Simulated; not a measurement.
## Data sheet: Ti$_{2}$NiS$_{4}$ (DFT)

Ti₂NiS₄:
```xyz
7
Lattice="6.3780 1.7054 0.0000 -6.3780 1.7054 0.0000 -2.7224 0.0000 5.2347" Properties=species:S:1:pos:R:3 pbc="T T T"
Ti    -3.8129     1.7054     1.3819
Ti     1.0905     1.7054     3.8528
Ni     0.0000     0.0000     0.0000
S     -6.0636     1.7054     2.3408
S      3.3412     1.7054     2.8939
S     -1.6891     1.7054     0.2000
S     -1.0334     1.7054     5.0347
```
The run is spin-polarised; directions of the spins, atom by atom: ↓ ↓ ↑ 0 0 0 0.

Space group C2/m (No. 12); conventional cell a = 12.756 Å, b = 3.411 Å, c = 5.900 Å, α = γ = 90.00°, β = 117.48°.

Method: r²SCAN (plane waves, PAW). Structure relaxed to zero pressure with the same functional. Other levels are named where they apply.

### Cell and energy

- Volume per atom = 16.27 Å³
- Density = 4.12 g/cm³
- Formation energy from the elements (no fitted shifts) = -1336 meV/atom

### Electronic structure

- Electronic character = metallic (no gap)
- Density of states at the Fermi level = 0.30 states/eV per atom (mean over ±0.08 eV)

### Magnetism

- Magnetic order: ferrimagnetic
- Net moment: 0.03 μB per atom

The first step of the workflow began from a Materials Project structure, measured or hypothetical; the Crystallography Open Database copy checked does not list it. Its standing as an ambient phase is unchecked. Symmetry was held in the r²SCAN relaxation; whether a distortion lowers the energy is not shown. Magnetic state: ferrimagnetic, the only order run, not a proven ground state. Other orbital occupations within this spin state were not tried. No Hubbard U is applied. For itinerant 3d metals, meta-GGAs of the SCAN family and hybrids are commonly reported to give too large moments. The compound may be a true metal, but semilocal functionals without U, or a wrong spin order, can also close a gap. The references are the lowest solids computed at this level, not always the standard phases.

Potentials: the later of the program's two PAW sets.
